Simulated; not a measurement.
An input:

Input:
```yaml
crystal:
  lattice:
    - [0.0, 2.5909112136, 2.5909112136]
    - [2.5909112136, 0.0, 2.5909112136]
    - [2.5909112136, 2.5909112136, 0.0]
  atoms:
    - { symbol: Pt, position: [0.0, 0.0, 0.0] }
    - { symbol: Mo, position: [0.5, 0.5, 0.5] }
kpoints:
  mp_grid: { grid: [14, 14, 14] }
basis: { xc_grid: 2 }
hamiltonian:
  xc: pbesol
  pseudopotentials: { paw: { folder: ./paw }, kind: paw }
scf:
  occupations: { method: gaussian, width: 0.1 }
relax:
  f_tol: 0.002
  max_steps: 60
  cell: { stress_tol: 0.015 }
output: { eigenvalues: true }
```

Question: How many symmetry operations and irreducible k-points will the run report?

Answer: 48 operations, 104 of 2744 k-points.

Question: With a cutoff of 420 eV, how many plane waves at Γ?

Answer: 645.

It took about 17 core-seconds (a rough figure) on shared server cores.

Space group Fm-3m (rock salt). The start of the workflow was typed in or built on a structure type; neither database checked (COD, Materials Project) lists it. Whether it is the stable phase at ambient conditions was not checked. The PBEsol relaxation kept the symmetry of its start; its stability against distortions is not shown here. The run is not spin-polarised. Its formation energy is positive at this level, so the cell may be metastable or incomplete. Spin–orbit coupling is left out wherever it is not named.

Potentials: the earlier of the program's two PAW sets. The files were generated under PBE; for other functionals the program regenerates the frozen cores, and for LDA and PBEsol the local potential too.

The program is a plane-wave DFT code.
